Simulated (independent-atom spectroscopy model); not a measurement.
MnCr₂Se₄: photoelectron survey

Material: MnCr₂Se₄, density 5.448 g/cm³ (from a DFT-relaxed cell). Simulated without chemical shifts from Dirac-Slater cross sections, dipole angular factors and TPP-2M paths; analyser transmission is flat. The TPP-2M gap parameter is set to 0, which shortens the paths if the solid is an insulator. Listed are full shells bound by more than 14 eV, with kinetic energy above 150 eV and area above 1 % of the strongest (a doublet is listed only if both partners pass the cuts on binding and kinetic energy, and then whole if its stronger partner passes 1 %); Auger lines and the 2s levels of N, O and F are left out, and shallow levels are bands in real solids.

Conditions: photon energy 1486.7 eV, 54.7° between source and analyser.

```
binding energy (eV)  assignment  relative intensity
               42.2       Cr 3p                20.9
               47.2       Mn 3p                12.6
               54.6    Se 3d5/2                47.8
               55.5    Se 3d3/2                32.8
               74.1       Cr 3s                10.5
               82.3       Mn 3s                 5.9
              160.7    Se 3p3/2               100.0
              166.5    Se 3p1/2                51.7
              229.6       Se 3s                46.2
              574.1    Cr 2p3/2                95.6
              583.8    Cr 2p1/2                49.1
              638.7    Mn 2p3/2                53.0
              649.9    Mn 2p1/2                27.2
              696.0       Cr 2s                45.1
              769.1       Mn 2s                22.5
```

Q: How do the shares of the listed intensity compare with the atomic fractions?

A: Se: 44.9 % of the intensity, 57.1 % of the atoms; Cr: 35.6 % of the intensity, 28.6 % of the atoms; Mn: 19.5 % of the intensity, 14.3 % of the atoms. Subshell cross sections and mean free paths differ from peak to peak.
